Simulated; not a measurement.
Input, command and steps of a relaxation.

```yaml
crystal:
  lattice:
    - [-3.4363231335, 3.4363231335, 2.8603993527]
    - [3.4363231335, -3.4363231335, 2.8603993527]
    - [3.4363231335, 3.4363231335, -2.8603993527]
  atoms:
    - { symbol: K, position: [0.25, 0.25, 0.0] }
    - { symbol: K, position: [0.75, 0.75, 0.0] }
    - { symbol: Au, position: [0.667, 0.167, 0.834] }
    - { symbol: Au, position: [0.167, 0.333, 0.5] }
    - { symbol: Au, position: [0.333, 0.833, 0.166] }
    - { symbol: Au, position: [0.833, 0.667, 0.5] }
basis:
  ecutwfc: 420
kpoints:
  mp_grid: { grid: [4, 4, 4] }
hamiltonian:
  xc: pbe
scf:
  occupations: { method: gaussian, width: 0.1 }
  lower_state_search: "off"
output:
  forces: true
  stress: true
  eigenvalues: true
relax:
  adjacent_minimum: "off"
  f_tol: 0.04
  max_steps: 70
  cell: { stress_tol: 0.4 }
```

```bash
dft run input.yaml --threads 1 --pin off --max-ram 2560MiB --backend cpu --events-out ev --progress --plain --runs-dir out
```

Computed with DFT PBE, scalar-relativistic, plane waves, PAW.

Of 7 frames 7 are shown, positions in Å and forces in eV/Å; the SCF threshold varies from step to step. Steps run on the plane waves of an earlier cell, with a Pulay correction in the pressure. The basis is chosen afresh for the last frame, the zero of the energies, and at times for earlier ones too; energy and pressure step there, also at an unchanged geometry. The mark taken_back stands on steps that the optimiser undid.

```xyz
6
Lattice="-3.4363 3.4363 2.8604 3.4363 -3.4363 2.8604 3.4363 3.4363 -2.8604" Properties=species:S:1:pos:R:3:forces:R:3 pbc="T T T" step=1 free_energy_over_end_meV_per_atom=299.04 pressure_GPa=8.04
K     0.0000    0.0000    1.4302    0.0000    0.0000    0.0000
K     0.0000    0.0000    4.2906    0.0000    0.0000    0.0000
Au    1.1477    4.5841    0.0000   -0.6134   -0.6134    0.0000
Au    2.2886    1.1477    0.0000    0.6134   -0.6134    0.0000
Au    2.2886   -1.1477    2.8604    0.6134    0.6134    0.0000
Au    1.1477    2.2886    2.8604   -0.6134    0.6134    0.0000
6
Lattice="-3.6054 3.6054 2.9021 3.6054 -3.6054 2.9021 3.6054 3.6054 -2.9021" Properties=species:S:1:pos:R:3:forces:R:3 pbc="T T T" step=2 free_energy_over_end_meV_per_atom=126.12 pressure_GPa=1.61
K     0.0000    0.0000    1.4510    0.0000    0.0000    0.0000
K     0.0000    0.0000    4.3531    0.0000    0.0000    0.0000
Au    1.0888    4.6942    0.0000   -0.6210   -0.6210    0.0000
Au    2.5166    1.0888    0.0000    0.6210   -0.6210    0.0000
Au    2.5166   -1.0888    2.9021    0.6210    0.6210    0.0000
Au    1.0888    2.5166    2.9021   -0.6210    0.6210    0.0000
6
Lattice="-3.6434 3.6434 2.9093 3.6434 -3.6434 2.9093 3.6434 3.6434 -2.9093" Properties=species:S:1:pos:R:3:forces:R:3 pbc="T T T" step=3 free_energy_over_end_meV_per_atom=16.30 pressure_GPa=1.36
K     0.0000    0.0000    1.4547    0.0000    0.0000    0.0000
K     0.0000    0.0000    4.3640    0.0000    0.0000    0.0000
Au    0.9540    4.5974    0.0000   -0.2438   -0.2438    0.0000
Au    2.6894    0.9540    0.0000    0.2438   -0.2438    0.0000
Au    2.6894   -0.9540    2.9093    0.2438    0.2438    0.0000
Au    0.9540    2.6894    2.9093   -0.2438    0.2438    0.0000
6
Lattice="-3.6980 3.6980 2.9213 3.6980 -3.6980 2.9213 3.6980 3.6980 -2.9213" Properties=species:S:1:pos:R:3:forces:R:3 pbc="T T T" step=4 free_energy_over_end_meV_per_atom=63.83 pressure_GPa=4.13 taken_back
K     0.0000    0.0000    1.4606    0.0000    0.0000    0.0000
K     0.0000    0.0000    4.3819    0.0000    0.0000    0.0000
Au    0.8620    4.5599    0.0000    1.5067    1.5067    0.0000
Au    2.8360    0.8620    0.0000   -1.5067    1.5067    0.0000
Au    2.8360   -0.8620    2.9213   -1.5067   -1.5067    0.0000
Au    0.8620    2.8360    2.9213    1.5067   -1.5067    0.0000
6
Lattice="-3.7034 3.7034 2.9389 3.7034 -3.7034 2.9389 3.7034 3.7034 -2.9389" Properties=species:S:1:pos:R:3:forces:R:3 pbc="T T T" step=5 free_energy_over_end_meV_per_atom=4.70 pressure_GPa=0.29
K     0.0000    0.0000    1.4695    0.0000    0.0000    0.0000
K     0.0000    0.0000    4.4084    0.0000    0.0000    0.0000
Au    0.9483    4.6517    0.0000   -0.1670   -0.1670    0.0000
Au    2.7550    0.9483    0.0000    0.1670   -0.1670    0.0000
Au    2.7550   -0.9483    2.9389    0.1670    0.1670    0.0000
Au    0.9483    2.7550    2.9389   -0.1670    0.1670    0.0000
6
Lattice="-3.7462 3.7462 2.9433 3.7462 -3.7462 2.9433 3.7462 3.7462 -2.9433" Properties=species:S:1:pos:R:3:forces:R:3 pbc="T T T" step=6 free_energy_over_end_meV_per_atom=1.15 pressure_GPa=-0.02
K     0.0000    0.0000    1.4717    0.0000    0.0000    0.0000
K     0.0000    0.0000    4.4150    0.0000    0.0000    0.0000
Au    0.9340    4.6802    0.0000    0.0067    0.0067    0.0000
Au    2.8121    0.9340    0.0000   -0.0067    0.0067    0.0000
Au    2.8121   -0.9340    2.9433   -0.0067   -0.0067    0.0000
Au    0.9340    2.8121    2.9433    0.0067   -0.0067    0.0000
6
Lattice="-3.7462 3.7462 2.9433 3.7462 -3.7462 2.9433 3.7462 3.7462 -2.9433" Properties=species:S:1:pos:R:3:forces:R:3 pbc="T T T" step=7 free_energy_over_end_meV_per_atom=0.00 pressure_GPa=0.06
K     0.0000    0.0000    1.4717    0.0000    0.0000    0.0000
K     0.0000    0.0000    4.4150    0.0000    0.0000    0.0000
Au    0.9340    4.6802    0.0000    0.0065    0.0065    0.0000
Au    2.8121    0.9340    0.0000   -0.0065    0.0065    0.0000
Au    2.8121   -0.9340    2.9433   -0.0065   -0.0065    0.0000
Au    0.9340    2.8121    2.9433    0.0065   -0.0065    0.0000
```

The start puts this composition into another compound's structure type, which needn't suit it. At the end the space group is I4/mcm (tolerance 0.05 Å).

Time: 21 s on 1 thread of Intel(R) Xeon(R) 6975P-C (Granite Rapids), on a shared host, peak memory 0.51 GiB.

The k mesh is coarse. Spin–orbit coupling is left out, which can shift energies with elements as heavy as these.